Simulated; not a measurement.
## PaIn (NaTl-type structure)

The computed numbers are results of PBEsol, scalar-relativistic (collinear spin) in a plane-wave PAW code at 420 eV, 8×8×8 k-mesh, Gaussian smearing of 0.05 eV; PAW files: the program's generated set soft_2.

Space group Fd-3m:1 (No. 227). a = 7.287 Å, b = 7.287 Å, c = 7.287 Å, α = 90.00°, β = 90.00°, γ = 90.00°
| atom | site | symmetry | x | y | z |
| --- | --- | --- | --- | --- | --- |
| Pa | 8a | -43m | 0.2500 | 0.2500 | 0.2500 |
| In | 8b | -43m | 0.0000 | 0.0000 | 0.5000 |

The structure was built from a prototype; whether the compound forms in it isn't claimed.

Magnetic state: non-magnetic, site spin moments none.

The cell above was scaled in volume, its shape and atoms being fixed by the lattice's symmetry. Energies are counted from the cell above.

Cell and atoms are those of this level's equilibrium.

```
V (Å³/atom)  ΔE (meV/atom)  P (GPa)
      23.22           11.2      3.9
      23.70            2.6      1.8
      24.19            0.0      0.0
      24.67            2.7     -1.6
      25.15              ?        ?
```

Problem. Fill in the withheld row.

Solution. ΔE (meV/atom): 10.0, P (GPa): -3.1.

Problem. What do the points give for the equilibrium volume, the bulk modulus and its pressure derivative (third-order Birch–Murnaghan)?

Solution. V0 = 24.17 Å³/atom, B0 = 88 GPa, B0′ isn't fixed: the energies give 5.1, and a fit of the pressures differs by over 0.35.

B0·V0 = 87.6 GPa × 24.17 Å³ = 13.22 eV/atom sets the scale: near the minimum ΔE ≈ ½ B0 V0 x², with x = V/V0 − 1, and a pressure of 0.9 GPa squeezes the volume by about 1 %. At the ends of the curve: x = −4.0 % predicts 10.3 meV/atom and the run gives 11.2; x = +4.1 % predicts 10.9 meV/atom and the run gives 10.0. The lopsidedness is anharmonic: atoms resist being pushed together more than being pulled apart.

For elements this heavy, spin–orbit coupling would shift levels and gaps; it isn't included here. The starting moments died out; a magnetic state reached from other starts isn't excluded. The run is a metal.

Time and hardware: 5 of the runs behind this (inputs of 4 atoms) took 26 to 48 s of wall time each (median 28 s), on 4 threads (processor not recorded). The program was a development build.
